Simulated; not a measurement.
## SnS (space group Pnma): frozen-phonon scan

Starting cell, SnS (space group Pnma):

```
SnS
1.0
   21.96359     0.00000     0.00000
    0.00000     3.95429     0.00000
    0.00000     0.00000     4.18376
Sn S
8 8
Direct
  0.05894   0.75000   0.89142
  0.55894   0.75000   0.89142
  0.44106   0.25000   0.10858
  0.94106   0.25000   0.10858
  0.19106   0.25000   0.39142
  0.69106   0.25000   0.39142
  0.30894   0.75000   0.60858
  0.80894   0.75000   0.60858
  0.42693   0.75000   0.52561
  0.92693   0.75000   0.52561
  0.07307   0.25000   0.47439
  0.57307   0.25000   0.47439
  0.32307   0.25000   0.02561
  0.82307   0.25000   0.02561
  0.17693   0.75000   0.97439
  0.67693   0.75000   0.97439
```

The atoms are displaced by Q × the pattern below (from a DFPT mode at X = (0.5, 0.0, 0.0), largest move 1; Q in Å), at fixed cell. It is one choice among 2 degenerate patterns. (q is in reciprocal vectors of the primitive cell; the cell shown is doubled to hold the pattern.)

| atom | x | y | z |
|---|---|---|---|
| Sn1 | 0.184 | 0.000 | -0.230 |
| Sn2 | -0.184 | 0.000 | 0.230 |
| Sn3 | 0.084 | 0.000 | -0.028 |
| Sn4 | -0.084 | 0.000 | 0.028 |
| Sn5 | -0.164 | 0.000 | -0.246 |
| Sn6 | 0.164 | 0.000 | 0.246 |
| Sn7 | -0.003 | 0.000 | -0.091 |
| Sn8 | 0.003 | 0.000 | 0.091 |
| S9 | 0.019 | 0.000 | 0.060 |
| S10 | -0.019 | 0.000 | -0.060 |
| S11 | 0.100 | 0.000 | 0.906 |
| S12 | -0.100 | 0.000 | -0.906 |
| S13 | -0.032 | 0.000 | 0.415 |
| S14 | 0.032 | 0.000 | -0.415 |
| S15 | -0.104 | 0.000 | 0.995 |
| S16 | 0.104 | 0.000 | -0.995 |

Computed with LDA (plane waves to 420 eV, PAW, scalar-relativistic). k mesh 2×8×8 (Γ-centred), Fermi-Dirac smearing 0.05 eV. Energies are smeared free energies. Compression counts positive. SnS was relaxed with its symmetry unable to fall. The zero of ΔE is the undisplaced structure.

| Q (Å) | ΔE (eV/cell) | P (GPa) | −dE/dQ from forces (eV/Å) |
|---|---|---|---|
| -0.180 | 0.338 | 0.50 | 3.736 |
| -0.150 | 0.235 | 0.34 | 3.123 |
| -0.120 | 0.151 | 0.21 | 2.506 |
| -0.090 | 0.085 | 0.12 | 1.885 |
| -0.060 | 0.038 | 0.04 | 1.259 |
| -0.030 | 0.009 | 0.00 | 0.630 |
| 0.000 | 0.000 | -0.01 | 0.000 |
| 0.030 | 0.009 | 0.00 | -0.630 |
| 0.060 | 0.038 | 0.04 | -1.259 |
| 0.090 | 0.085 | 0.12 | -1.885 |
| 0.120 | 0.151 | 0.21 | -2.506 |
| 0.150 | 0.235 | 0.34 | -3.123 |
| 0.180 | 0.338 | 0.50 | -3.736 |

Key numbers:

```
Quantity                                                                                                             Result
-----------------------------------------------------------  --------------------------------------------------------------
Energy at Q = 0.180 Å                                                                                          338 meV/cell
Space group of the distorted cell                                                             Pm (No. 6), lowered from Pnma
Symmetry of the curve                                                                         even: the same for both signs
Shape of the curve                                           a single well with its minimum at or next to zero displacement
Harmonic wavenumber from the curvature (finite differences)                                                        181 cm⁻¹
Wavenumber by perturbation theory (DFPT, on another k mesh)                                                        181 cm⁻¹
```

(A displaced cell: forces are minus the slopes of the energy, force constants its curvatures, and phonons follow from these.)
